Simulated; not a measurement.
Input:

Input:
```yaml
crystal:
  lattice:
    - [0.0, 3.0827748102, 3.0827748102]
    - [3.0827748102, 0.0, 3.0827748102]
    - [3.0827748102, 3.0827748102, 0.0]
  atoms:
    - { symbol: Ba, position: [0.0, 0.0, 0.0] }
kpoints:
  mp_grid: { grid: [12, 12, 12] }
basis: { xc_grid: 2 }
hamiltonian:
  xc: pbesol
  pseudopotentials: { kind: paw }
scf:
  occupations: { method: gaussian, width: 0.1 }
relax:
  f_tol: 0.002
  max_steps: 60
  cell: { stress_tol: 0.004 }
output: { eigenvalues: true }
```

Output (shortened):

```
Pseudopotential: Ba, paw, valence charge 10
Functional definition: PBEsol
Crystal: 1 atoms, lattice volume = 58.594 Å³
Basis set: ecut = 420 eV, 1139 PW (Γ), exchange–correlation on 60×60×60 points (8 copies of the dense FFT grid, shifted against one another)
Bands: 9, of which v1, the nominal top of the filled ones, is band 5 counted from 1 (4 counted from 0)
Symmetry: 48 space group operations
Space group: Fm-3m (ITA 225), of the structure as read, at distance tolerance 3.9e-5 Å
k-points: 72 of 1728
SCF iter   1: F=—  HF=-5862.596295 eV  |F-HF|=—  |Δ(HF+E_count)|=         —  Δρ=1.58e-3  dr2=1.06e-3  ethr=1.77e-3  ⟨swp⟩=7.1  Hψ=6179  notcnv=0
preconditioner: auto → none
SCF iter   2: F=—  HF=-5862.596454 eV  |F-HF|=—  |Δ(HF+E_count)|=   1.59e-4  Δρ=9.21e-4  dr2=4.39e-4  ethr=1.06e-5  ⟨swp⟩=2.4  Hψ=1471  notcnv=0
SCF iter   3: F=—  HF=-5862.596481 eV  |F-HF|=—  |Δ(HF+E_count)|=   2.67e-5  Δρ=1.91e-4  dr2=2.69e-5  ethr=4.39e-6  ⟨swp⟩=2.8  Hψ=927  notcnv=0
SCF iter   4: F=—  HF=-5862.596471 eV  |F-HF|=—  |Δ(HF+E_count)|=   1.02e-5  Δρ=5.22e-5  dr2=1.11e-6  ethr=2.69e-7  ⟨swp⟩=2.2  Hψ=1033  notcnv=0
iter 5 did not close the SCF: its close was put off for the readings that it lacked (scf_convergence_deferred on its scf_iter line)
SCF iter   5: F=-5862.596471 eV  HF=-5862.596471 eV  |F-HF|=4.20e-8  |Δ(HF+E_count)|=   4.52e-7  Δρ=8.19e-6  dr2=5.53e-8  ethr=1.11e-8  ⟨swp⟩=2.0  Hψ=1016  notcnv=0
SCF iter   6: F=-5862.596471 eV  HF=-5862.596471 eV  |F-HF|=3.36e-9  |Δ(HF+E_count)|=   2.19e-8  Δρ=2.42e-6  dr2=4.70e-9  ethr=5.53e-10  ⟨swp⟩=3.2  Hψ=3100  notcnv=0
SCF 1 converged in 6 iterations: F = -5862.596471 eV  dr2 = 4.70e-9
relax step   1: F+E_penalty+E_count = -5862.59647131 eV  Δ(F+E_penalty+E_count) = +0.000e0 eV  max|allowed force component| = 0.000e0 eV/Å  Δτ_max = 0.0000 Å  P = -0.012 GPa  Ω = 58.594 Å³  (6 SCF iters, dr2 threshold 1.00e-7 eV, accepted)
Crystal: 1 atoms, lattice volume = 58.575 Å³
iter 1 solved again at ethr=1.58e-10 eV; its pass at ethr=3.10e-3 eV (dr2=1.58e-8 eV) is discarded
SCF iter   1: F=—  HF=-5862.596473 eV  |F-HF|=—  |Δ(HF+E_count)|=         —  Δρ=6.97e-6  dr2=3.74e-8  ethr=1.58e-10  ⟨swp⟩=3.7  Hψ=6998  notcnv=0
preconditioner: auto → none
SCF iter   2: F=—  HF=-5862.596473 eV  |F-HF|=—  |Δ(HF+E_count)|=   2.72e-7  Δρ=2.16e-6  dr2=2.49e-9  ethr=1.58e-10  ⟨swp⟩=2.0  Hψ=1016  notcnv=0
SCF iter   3: F=-5862.596473 eV  HF=-5862.596473 eV  |F-HF|=1.06e-10  |Δ(HF+E_count)|=  3.27e-10  Δρ=5.86e-7  dr2=1.14e-10  ethr=3.35e-12  ⟨swp⟩=4.9  Hψ=2139  notcnv=0
SCF 2 converged in 3 iterations: F = -5862.596473 eV  dr2 = 1.14e-10
relax step   2: F+E_penalty+E_count = -5862.59647265 eV  Δ(F+E_penalty+E_count) = -1.345e-6 eV  max|allowed force component| = 0.000e0 eV/Å  Δτ_max = 0.0000 Å  P = -0.009 GPa  Ω = 58.575 Å³  energy of the carried Pulay correction = +1.159e-7 eV  (3 SCF iters, …
Crystal: 1 atoms, lattice volume = 58.511 Å³
iter 1 solved again at ethr=5.98e-10 eV; its pass at ethr=3.10e-3 eV (dr2=5.98e-8 eV) is discarded
SCF iter   1: F=—  HF=-5862.596475 eV  |F-HF|=—  |Δ(HF+E_count)|=         —  Δρ=1.84e-5  dr2=2.04e-7  ethr=5.98e-10  ⟨swp⟩=3.0  Hψ=7003  notcnv=0
preconditioner: auto → none
SCF iter   2: F=—  HF=-5862.596475 eV  |F-HF|=—  |Δ(HF+E_count)|=   3.04e-7  Δρ=6.62e-6  dr2=1.90e-8  ethr=5.98e-10  ⟨swp⟩=2.0  Hψ=1016  notcnv=0
SCF iter   3: F=—  HF=-5862.596475 eV  |F-HF|=—  |Δ(HF+E_count)|=   6.08e-9  Δρ=1.63e-6  dr2=9.63e-10  ethr=1.71e-10  ⟨swp⟩=3.0  Hψ=1020  notcnv=0
SCF iter   4: F=-5862.596475 eV  HF=-5862.596475 eV  |F-HF|=9.09e-13  |Δ(HF+E_count)|=  9.40e-10  Δρ=6.18e-8  dr2=1.92e-12  ethr=1.79e-12  ⟨swp⟩=5.0  Hψ=2158  notcnv=0
SCF 3 converged in 4 iterations: F = -5862.596475 eV  dr2 = 1.92e-12
relax step   3: F+E_penalty+E_count = -5862.59647487 eV  Δ(F+E_penalty+E_count) = -2.222e-6 eV  max|allowed force component| = 0.000e0 eV/Å  Δτ_max = 0.0000 Å  P =  0.000 GPa  Ω = 58.511 Å³  energy of the carried Pulay correction = +5.048e-7 eV  (4 SCF iters, …
Crystal: 1 atoms, lattice volume = 58.511 Å³
iter 1 solved again at ethr=4.05e-8 eV; its pass at ethr=3.10e-3 eV (dr2=4.05e-6 eV) is discarded
SCF iter   1: F=—  HF=-5862.596474 eV  |F-HF|=—  |Δ(HF+E_count)|=         —  Δρ=2.49e-7  dr2=7.60e-12  ethr=4.05e-8  ⟨swp⟩=3.1  Hψ=8253  notcnv=0
preconditioner: auto → none
SCF iter   2: F=—  HF=-5862.596474 eV  |F-HF|=—  |Δ(HF+E_count)|=   2.04e-7  Δρ=1.19e-7  dr2=4.19e-12  ethr=7.60e-14 (applied; sched 1.00e-12)  ⟨swp⟩=4.2  Hψ=1661  notcnv=0
SCF iter   3: F=—  HF=-5862.596474 eV  |F-HF|=—  |Δ(HF+E_count)|=  4.55e-12  Δρ=7.90e-8  dr2=1.34e-12  ethr=4.19e-14 (applied; sched 1.00e-12)  ⟨swp⟩=1.6  Hψ=746  notcnv=0
SCF iter   4: F=-5862.596474 eV  HF=-5862.596474 eV  |F-HF|=1.82e-12  |Δ(HF+E_count)|=  7.28e-12  Δρ=1.05e-8  dr2=6.76e-14  ethr=1.00e-12  ⟨swp⟩=3.6  Hψ=3203  notcnv=0
SCF 4 converged in 4 iterations: F = -5862.596474 eV  dr2 = 6.76e-14
relax step   4: F+E_penalty+E_count = -5862.59647422 eV  Δ(F+E_penalty+E_count) = +6.572e-7 eV  max|allowed force component| = 0.000e0 eV/Å  Δτ_max = 0.0000 Å  P =  0.000 GPa  Ω = 58.511 Å³  stress off target by 1.94e-4 GPa  SCF on the basis re-selected at …
basis re-selected at this cell: Δ(F+E_penalty+E_count) = +6.572e-7 eV, ΔP =  0.000 GPa vs the last step
SCF converged after 4 iterations
Stability not checked: this state was not tested for a lower state beside it, because too few of the mixer's solves of this state at the end of the SCF gave a …
Free energy (F): -5862.596474 eV
Harris-Foulkes:  -5862.596474 eV  (|F-HF|=1.82e-12)
Internal energy: -5862.588103 eV  (E = F + TS)
E sigma→0 (E₀):  -5862.592288 eV
Entropy (-TS):   -0.008372 eV (-8.372 meV/atom)
Fermi energy:    6.324477 eV
--- Per-component energies (eV) ---
  E_band       = -78.894119
  E_kinetic    = 166.890611
  E_local      = -359.697427  (includes V_loc(G=0)·N_el)
  E_nonlocal   = 58.578596
  E_hartree    = 112.953207
  E_xc         = -165.284948
  E_vxc        = -133.564866  (∫ρ·V_xc dr)
  E_paw        = -5140.526936  (= ΣΔE_a)
  E_vpaw       = -37.007441  (= ΣTr[D̂ρ^β])
  E_aug_tail   = -0.000002  (compensation charges beyond the density's cutoff)
  E_ewald      = -535.652637
  E_core_change = 0.151433  (= ΣΔE_core)
  E_smearing   = -0.008372  (= −TS)
  E_closure    = 0.000000  (closes the sum)
  Σ components = -5862.596474   (vs F -5862.596474, Δ=0.00e0)
  [band-id]    e_kinetic+e_local+e_nonlocal+2·e_hartree+e_vxc+e_vpaw+e_augmentation_tail = -78.894114   (vs E_band -78.894119, Δ=4.63e-6)
--- Forces (eV/Å), atoms counted from 1 ---
  atom   1  Ba     0.00000000     0.00000000     0.00000000
  max |Σ_I F_I| component: 0.0 eV/Å
--- Stress (GPa, compression-positive) ---
       -0.000194       0.000000       0.000000
        0.000000      -0.000194       0.000000
        0.000000       0.000000      -0.000194
  P = ⅓ Tr σ = -0.0002 GPa (-0.002 kbar)
--- Band table (eV; the first three rows and the last of 72) ---
  k-point 0: bands = ["-22.4138", "-7.2973", "-7.2973", "-7.2973", "3.4955", "8.1741", "8.1741", "8.1741", "9.8927"]
  k-point 1: bands = ["-22.4101", "-7.3402", "-7.3025", "-7.3025", "3.6305", "7.9899", "8.2341", "8.2341", "9.7780"]
  k-point 2: bands = ["-22.3999", "-7.4548", "-7.3168", "-7.3168", "4.0046", "7.6258", "8.3518", "8.3518", "9.6144"]
  k-point 71: bands = ["-22.3394", "-7.6828", "-7.6828", "-7.5176", "6.2277", "7.0954", "7.0954", "8.5779", "11.6366"]
--- Relaxed structure (3 steps of the walk, 3 accepted, 1 SCFs on fresh bases) ---
  F+E_penalty+E_count = -5862.59647422 eV   max|allowed force component| = 0.000e0 eV/Å   (the final SCF, on the basis selected at the relaxed cell)
  cell:  # Å, volume = 58.5106 Å³
    - [0.0, 3.081306048812606, 3.081306048812606]
    - [3.081306048812606, 0.0, 3.081306048812606]
    - [3.081306048812606, 3.081306048812606, 0.0]
  atoms:
    - { symbol: Ba, position: [0.0, 0.0, 0.0] }
```

Cost: around 11 core-seconds (rough) on shared cores.

The first step of the workflow began from a Materials Project structure, measured or hypothetical; the Crystallography Open Database copy checked does not list it. It is not the phase usual at ambient conditions (space group No. 229). The cell was relaxed with PBEsol under the symmetry of its start; its stability against distortions is not shown here. Scalar-relativistic: spin–orbit coupling is off unless named, which matters more the heavier the elements.

Potentials: the later of the program's two PAW sets.

The program is a plane-wave DFT code.
